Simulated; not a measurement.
Na₂Se (anti-fluorite)

```
Na2Se
1.0
    0.00000     6.64425     6.64425
    3.32212     0.00000     3.32212
    3.32212     3.32212     0.00000
Na Se
4 2
Direct
  0.12500   0.25000   0.25000
  0.62500   0.25000   0.25000
  0.37500   0.75000   0.75000
  0.87500   0.75000   0.75000
  0.00000   0.00000   0.00000
  0.50000   0.00000   0.00000
```

The atoms are displaced by Q × the pattern below (from a DFPT mode at L = (0.5, 0.0, 0.0), largest move 1; Q in Å), at fixed cell. (q is in reciprocal vectors of the primitive cell; the cell shown is doubled to hold the pattern.)

```
atom       x       y       z
----  ------  ------  ------
Na1    0.577  -0.577  -0.577
Na2   -0.577   0.577   0.577
Na3    0.577  -0.577  -0.577
Na4   -0.577   0.577   0.577
```

Atoms not listed stay in place.

All values below come from LDA (plane waves to 420 eV, PAW, scalar-relativistic). k mesh 9×9×9 (Γ-centred), Fermi-Dirac smearing 0.05 eV. Na2Se was relaxed with its symmetry unable to fall.

```json
[
 {"Q (Å)": "-0.280", "−dE/dQ from forces (eV/Å)": "3.730"},
 {"Q (Å)": "-0.233", "−dE/dQ from forces (eV/Å)": "3.074"},
 {"Q (Å)": "-0.187", "−dE/dQ from forces (eV/Å)": "2.438"},
 {"Q (Å)": "-0.140", "−dE/dQ from forces (eV/Å)": "1.817"},
 {"Q (Å)": "-0.093", "−dE/dQ from forces (eV/Å)": "1.206"},
 {"Q (Å)": "-0.047", "−dE/dQ from forces (eV/Å)": "0.602"},
 {"Q (Å)": "0.000", "−dE/dQ from forces (eV/Å)": "0.000"},
 {"Q (Å)": "0.047", "−dE/dQ from forces (eV/Å)": "-0.602"},
 {"Q (Å)": "0.093", "−dE/dQ from forces (eV/Å)": "-1.206"},
 {"Q (Å)": "0.140", "−dE/dQ from forces (eV/Å)": "-1.817"},
 {"Q (Å)": "0.187", "−dE/dQ from forces (eV/Å)": "-2.438"},
 {"Q (Å)": "0.233", "−dE/dQ from forces (eV/Å)": "-3.074"},
 {"Q (Å)": "0.280", "−dE/dQ from forces (eV/Å)": "-3.730"}
]
```

Q: What harmonic wavenumber does the curvature at Q = 0 give?

A: 195 cm⁻¹. E″ = 12.88 eV/Å², M = Σ mᵢ|uᵢ|² = 92.0 u, ν̃ = 521.5·√(|E″|/M).

(For displaced atoms, the force is minus the slope of the energy, and its curvature is a force constant, which sets phonon frequencies.)
